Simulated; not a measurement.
Crystals of one structure type (rock salt) and one family of elements, relaxed and computed with plane-wave PAW LDA.

```
crystal  V (Å³/atom)  K_Hill (GPa)
-------  -----------  ------------
ScAs           19.19          98.9
YAs            23.11          88.0
ScBi           25.34          69.7
YSb            27.82          69.8
LuBi           27.84          66.0
LaAs           27.87             ?
LaSb           32.78          60.7
```

Q: Fit a straight line to ln K against ln V and predict the withheld value.

A: Least squares on the 6 shown rows: ln K = -0.97 × ln V + (7.457), with a scatter of 5 %. For LaAs this gives 68.7. The run itself gave 75.2, above the line by more than the typical scatter. With so few rows, and ScBi almost as far off on the other side, that doesn't mark LaAs as a special case: volume alone fixes K only roughly.

Standing as an ambient phase not checked: ScAs, rock salt; YAs, rock salt; ScBi, rock salt; YSb, rock salt; LuBi, rock salt; LaAs, rock salt; LaSb, rock salt. All cells were relaxed under the symmetry of their starts (and spin orders); stability against distortions was not tested throughout. Rows with no word on spin ran without spin polarisation. Spin–orbit coupling is left out wherever it is not named.

Potentials: the later of the program's two PAW sets.
